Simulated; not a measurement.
Si started midway between two neighbours in diamond Si, 65 atoms, charge 0

Level of theory: DFT, PBEsol, PAW, plane waves.

Command:

```sh
dft run in.yaml --threads 2 --pin off --max-ram 20900MiB --runs-dir r --events-out ev --progress --plain --backend cuda --devices 0, --max-vram 18GiB
```

The input less its lattice and atoms:

```yaml
crystal:
  symmetry: { detect: false }
kpoints:
  mp_grid: { grid: [1, 1, 1], shift: [0.25, 0.25, 0.25] }
hamiltonian:
  xc: pbesol
scf:
  occupations: { method: fermi_dirac, width: 0.01 }
relax:
  f_tol: 0.03
  max_steps: 80
  escape_saddle: false
  adjacent_minimum: "off"
output:
  forces: true
  eigenvalues: true
  populations: true
```

Start:

```
Si
1.0
    10.86558    0.00000    0.00000
     0.00000   10.86558    0.00000
     0.00000    0.00000   10.86558
Si
65
Cartesian
  0.0163 10.8573 0.0092
  0.0140 0.0106 5.4221
  0.0181 5.4468 0.0055
  0.0163 5.4314 5.4557
  5.4035 10.8619 10.8453
  5.4392 10.8260 5.4376
  5.4304 5.4299 10.8587
  4.9249 4.9604 4.9354
  1.3698 1.3578 1.3266
  1.3499 1.3510 6.7833
  1.3468 6.7921 1.3544
  1.3575 6.7909 6.8024
  6.7693 1.3519 1.3722
  6.7605 1.3359 6.8129
  6.7921 6.7912 1.3554
  7.2374 7.2653 7.2660
  2.7196 2.7022 0.0188
  2.7269 2.6969 5.4176
  2.7378 8.1952 10.8630
  2.7086 8.1276 5.4101
  8.1183 2.6878 0.0186
  8.1311 2.6906 5.4356
  8.1105 8.1583 0.0124
  8.1370 8.1614 5.4563
  4.0595 4.0738 1.3448
  4.0554 4.0912 6.7945
  4.0740 9.5378 1.3400
  4.0780 9.4798 6.7929
  9.5074 4.0862 1.3931
  9.4897 4.0488 6.7766
  9.5296 9.5114 1.3599
  9.5206 9.5125 6.8256
  2.7246 10.8648 2.7420
  2.7039 10.8272 8.1674
  2.6996 5.4562 2.7287
  2.6908 5.4409 8.1628
  8.1468 10.8565 2.7074
  8.1546 10.8629 8.1590
  8.1360 5.4650 2.7539
  8.1781 5.4546 8.1733
  4.0564 1.2995 4.0445
  4.0666 1.3485 9.4647
  4.0919 6.7857 4.0508
  4.0762 6.7923 9.5257
  9.4919 1.3657 4.0642
  9.5108 1.3842 9.5166
  9.4941 6.7821 4.0757
  9.5200 6.8078 9.5021
  0.0008 2.7621 2.7119
  10.8480 2.7251 8.1352
  0.0173 8.1346 2.7083
  0.0048 8.1620 8.1532
  5.4269 2.7159 2.7166
  5.4285 2.6537 8.1644
  5.4167 8.1524 2.6977
  5.4261 8.1434 8.1558
  1.3441 4.0881 4.0886
  1.3945 4.0648 9.4622
  1.3622 9.5061 4.0993
  1.3341 9.4959 9.4802
  6.7727 4.0834 4.0758
  6.7961 4.0660 9.4869
  6.8176 9.5153 4.0712
  6.8073 9.4494 9.4879
  6.1205 6.1394 6.1421
```

Steps:

| step | energy less the first (eV) | largest force component (eV/Å) |
| --- | --- | --- |
| start | 0.000 | 3.774 |
| 1 | -2.238 | 0.799 |
| 2 | -2.413 | 0.349 |
| 3 | -2.579 | 0.226 |
| 4 | -2.756 | 0.361 |
| 5 | -3.019 | 0.534 |
| 6 | -3.337 | 0.681 |
| 7 | -3.679 | 0.994 |
| 8 | -3.892 | 0.485 |
| 9 | -3.994 | 0.260 |
| 10 | -4.077 | 0.178 |
| 11 | -4.092 | 0.154 |
| 12 | -4.106 | 0.036 |
| 13 | -4.107 | 0.017 |

A structure on the way, about -3.68 eV from the start:

```
Si
1.0
    10.86558    0.00000    0.00000
     0.00000   10.86558    0.00000
     0.00000    0.00000   10.86558
Si
65
Direct
  0.00163 0.00132 0.00135
  0.00251 0.00404 0.50054
  0.00166 0.49978 0.00412
  0.00088 0.50198 0.50226
  0.49883 0.00076 0.00118
  0.50227 0.00123 0.50202
  0.50187 0.50161 0.00193
  0.40182 0.39269 0.38801
  0.12677 0.12680 0.12652
  0.12598 0.12628 0.63085
  0.12402 0.63136 0.12548
  0.12606 0.62676 0.62765
  0.63252 0.12050 0.12183
  0.62624 0.12706 0.62744
  0.62627 0.62679 0.12741
  0.63928 0.63849 0.63819
  0.25153 0.25159 0.00143
  0.25172 0.25157 0.50301
  0.25104 0.75227 0.00118
  0.24878 0.75386 0.50322
  0.75284 0.25086 0.00068
  0.75132 0.25116 0.50262
  0.75115 0.75123 0.00183
  0.75694 0.75663 0.49818
  0.37819 0.37610 0.12713
  0.37579 0.37913 0.63778
  0.37665 0.87677 0.12754
  0.37707 0.87760 0.62737
  0.87661 0.37640 0.12841
  0.87761 0.37638 0.62737
  0.87753 0.87649 0.12630
  0.87999 0.87975 0.62796
  0.25141 0.00174 0.25159
  0.25129 0.00074 0.75245
  0.24967 0.50397 0.24990
  0.24731 0.50279 0.75633
  0.75318 0.00031 0.25122
  0.75130 0.00172 0.75168
  0.75214 0.50314 0.25080
  0.75661 0.49892 0.75733
  0.37899 0.12585 0.37578
  0.37666 0.12638 0.87693
  0.37669 0.63464 0.37772
  0.37681 0.62681 0.87818
  0.87648 0.12794 0.37650
  0.87725 0.12619 0.87650
  0.87832 0.62694 0.37606
  0.88007 0.62760 0.87993
  0.00183 0.25136 0.25147
  0.00116 0.25145 0.75261
  0.00148 0.75250 0.25144
  0.00188 0.75155 0.75211
  0.50840 0.24530 0.24552
  0.50273 0.24998 0.75429
  0.50319 0.75281 0.25096
  0.49998 0.75590 0.75695
  0.12494 0.37793 0.37707
  0.12469 0.37686 0.87890
  0.12596 0.87831 0.37696
  0.12626 0.87682 0.87688
  0.63237 0.37601 0.37360
  0.62686 0.37667 0.87824
  0.62716 0.87833 0.37642
  0.62752 0.87913 0.87915
  0.49980 0.51835 0.52534
```

End:

```
Si
1.0
    10.86558    0.00000    0.00000
     0.00000   10.86558    0.00000
     0.00000    0.00000   10.86558
Si
65
Cartesian
  0.0271 0.0279 0.0363
  0.0489 0.0503 5.4910
  0.0015 5.4420 0.0328
  10.8543 5.4475 5.4846
  5.4411 0.0026 0.0334
  5.4468 10.8562 5.4830
  5.4737 5.4749 0.0168
  4.3991 4.3996 3.7243
  1.3791 1.3811 1.4108
  1.4286 1.4304 6.8213
  1.2859 6.9397 1.3189
  1.3545 6.7996 6.8418
  6.9401 1.2870 1.3184
  6.7986 1.3551 6.8425
  6.8050 6.8060 1.4077
  6.8878 6.8886 6.8823
  2.7371 2.7381 0.0565
  2.7936 2.7974 5.4116
  2.7448 8.2067 0.0026
  2.6838 8.1655 5.4759
  8.2066 2.7467 0.0019
  8.1638 2.6849 5.4765
  8.1621 8.1632 0.0442
  8.2004 8.2003 5.4514
  4.1325 4.1315 1.3759
  4.1021 4.1035 6.8905
  4.0949 9.5322 1.4108
  4.0835 9.5166 6.8353
  9.5309 4.0971 1.4103
  9.5146 4.0843 6.8359
  9.5356 9.5353 1.3909
  9.5517 9.5525 6.8343
  2.7280 0.0167 2.7569
  2.7352 0.0375 8.1777
  2.5462 5.5630 2.6857
  2.7114 5.4560 8.2069
  8.2008 10.8590 2.7640
  8.1721 0.0194 8.1924
  8.1629 5.4529 2.7446
  8.1781 5.4369 8.2020
  4.1303 1.3409 4.1088
  4.1030 1.3733 9.5612
  4.0845 6.8411 4.1079
  4.0939 6.8071 9.5440
  9.5474 1.3650 4.1249
  9.5553 1.3804 9.5278
  9.5291 6.8071 4.1106
  9.5266 6.8171 9.5487
  0.0142 2.7295 2.7565
  0.0363 2.7368 8.1779
  10.8587 8.2006 2.7645
  0.0191 8.1726 8.1919
  5.5639 2.5476 2.6845
  5.4558 2.7136 8.2069
  5.4520 8.1638 2.7448
  5.4353 8.1785 8.2019
  1.3366 4.1319 4.1089
  1.3718 4.1037 9.5618
  1.3633 9.5490 4.1248
  1.3793 9.5559 9.5279
  6.8407 4.0849 4.1065
  6.8066 4.0960 9.5442
  6.8071 9.5298 4.1105
  6.8153 9.5275 9.5486
  5.5054 5.5064 5.6055
```

Self-consistency was reached.

Time: 43 s of wall time on one NVIDIA H100 with 2 processor threads, on a host shared with other runs; peak host memory 1.4 GiB.

How much energy did the relaxation gain, and which atom moved most?

4.11 eV in 13 steps, from a start with small random displacements (neighbours that lie too close to an added atom are first pushed off); atom 8 (Si) moved 1.43 Å, the median atom 0.07 Å (drift of the whole cell removed).

The one k point has no symmetry partners, which can distort the end along one axis.
